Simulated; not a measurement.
Fields on a plane of CdTe (rock salt)

```
CELL_PARAMETERS angstrom
      0.00000     3.01114     3.01114
      3.01114     0.00000     3.01114
      3.01114     3.01114     0.00000
ATOMIC_POSITIONS crystal
  Cd 0.50000 0.50000 0.50000
  Te 0.00000 0.00000 0.00000
```

The slice is a {100} plane (indices of the conventional cell) through the point (0.000, 0.000, 0.000) (fractional), spanned by u = [100] and v = [0 1 -1] in vectors of this cell: u (4.26 Å) and v (4.26 Å, at 90° to u). It covers one period; positions are fractions (u, v).

Atoms on it: Cd at (0.50, 0.50); Te at (0.00, 0.00).

All values below come from PBE-D3(BJ) (plane waves to 420 eV, PAW, scalar-relativistic). k mesh 13×13×13. These are valence fields of a PAW run, semicore shells included where kept as valence: close to a nucleus they are smooth pseudo fields. CdTe was relaxed with its symmetry unable to fall. Spin-orbit coupling is left out, though Te is heavy. The relaxation of CdTe began in Pnma and ended in this group. This is one of several known forms of CdTe; the measured ambient cells at hand have space group No. 216.

| v \ u | 0.00 | 0.10 | 0.20 | 0.30 | 0.40 | 0.50 | 0.60 | 0.70 | 0.80 | 0.90 |
|---|---|---|---|---|---|---|---|---|---|---|
| 0.90 | x | 0.23 | 0.53 | 0.64 | 0.26 | 0.11 | 0.26 | 0.64 | 0.53 | 0.23 |
| 0.75 | 0.56 | 0.61 | 0.60 | 0.24 | 0.16 | 0.20 | 0.16 | 0.24 | 0.60 | 0.61 |
| 0.60 | 0.30 | 0.26 | 0.17 | 0.26 | 0.51 | x | 0.51 | 0.26 | 0.17 | 0.26 |
| 0.45 | 0.13 | 0.14 | 0.15 | 0.32 | x | x | x | 0.32 | 0.15 | 0.14 |
| 0.30 | 0.64 | 0.64 | 0.41 | 0.16 | 0.26 | 0.34 | 0.26 | 0.16 | 0.41 | 0.64 |
| 0.15 | 0.28 | 0.43 | 0.59 | 0.57 | 0.21 | 0.14 | 0.21 | 0.57 | 0.59 | 0.43 |
| 0.00 | x | x | 0.48 | 0.64 | 0.30 | 0.09 | 0.30 | 0.64 | 0.48 | x |

Values: electron localisation function (ELF). Points within 0.5 Å of a nucleus are blanked (x), as the pseudised field means little there.

```tsv
v \ u	0.00	0.10	0.20	0.30	0.40	0.50	0.60	0.70	0.80	0.90
0.90	x	x	x	0.7	4.1	4.5	4.1	0.7	x	x
0.80	x	x	-2.9	1.8	1.5	0.7	1.5	1.8	-2.9	x
0.70	-0.4	0.7	1.8	-1.1	x	x	x	-1.1	1.8	0.7
0.60	4.5	4.1	1.5	x	x	x	x	x	1.5	4.1
0.50	5.2	4.5	0.7	x	x	x	x	x	0.7	4.5
0.40	4.5	4.1	1.5	x	x	x	x	x	1.5	4.1
0.30	-0.4	0.7	1.8	-1.1	x	x	x	-1.1	1.8	0.7
0.20	x	x	-2.9	1.8	1.5	0.7	1.5	1.8	-2.9	x
0.10	x	x	x	0.7	4.1	4.5	4.1	0.7	x	x
0.00	x	x	x	-0.4	4.5	5.2	4.5	-0.4	x	x
```

Values: electrostatic potential energy of an electron, from the cell's mean, in eV. Points within 1 Å of a nucleus are blanked (x), as the pseudised field means little there. Values under -3 eV are set to -3. The zero, the cell's mean, hangs on the PAW cores.

| Quantity | Result |
|---|---|
| Density on the Cd–Te line (3.01 Å) at its density minimum, 1.4 Å from Cd | 0.23 e/Å³ |
| ELF at that point | 0.3 |
| ELF maximum in the middle third of the Cd–Te line | 0.64, 1.8 Å from Cd |
